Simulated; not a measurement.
# MoSi2-type RaGe2

Computed with an electronic-structure code (plane waves, PAW, 600 eV cutoff): PBEsol, scalar-relativistic, no spin polarisation, Γ-centred 12×12×12 mesh, 0.05 eV Gaussian smearing; PAW files: the program's generated set soft_2.

```yaml
crystal:
  lattice:
    - [-1.85622, 1.85622, 5.99714]
    - [1.85622, -1.85622, 5.99714]
    - [1.85622, 1.85622, -5.99714]
  atoms:
    - { symbol: Ra, position: [0.00000, 0.00000, 0.00000] }
    - { symbol: Ge, position: [0.29128, 0.29128, 0.00000] }
    - { symbol: Ge, position: [0.70872, 0.70872, 0.00000] }
```

The structure was built from a prototype; whether the compound forms in it isn't claimed.

At this volume the pressure is -1.7 GPa, so the search was stopped short, and this level's equilibrium lies at a smaller volume.

The cell has space group I4/mmm (read at 0.01 Å). In it the stress is -1.73, -1.73, -1.74, 0.00, 0.00, 0.00 GPa and the largest force component 0.000 eV/Å. Each change below starts from this cell, without further relaxation. Stress is in GPa, positive in compression, in the order xx, yy, zz, yz, xz, xy; energies are counted from the cell above and are free energies with the smearing's entropy, which match forces and stress in a metal.

Q: What stress follows from an engineering strain of 1 % in xx, atoms carried along?

A: -2.50, -2.02, -1.80, 0.00, 0.00, 0.00 GPa; the energy changes by 10.9 meV per cell.
The change of the stress over the strain gives a clamped-atom stiffness of about 77 GPa for this component, a secant value that lies under the elastic constant in tension and over it in compression, by several per cent for each per cent of strain.
In a harmonic crystal the energy would rise by V(½Cε² − σ₀ε), with σ₀ the stress of the unstrained cell, = 10.9 meV, which matches.

For elements this heavy, spin–orbit coupling would shift levels and gaps; it isn't included here.

Time and hardware: of two timed runs behind this (PBEsol single point; inputs of 3 atoms), the shorter needed 12 s of wall time and the longer 19 s, on 4 threads (processor not recorded). The program was a development build.
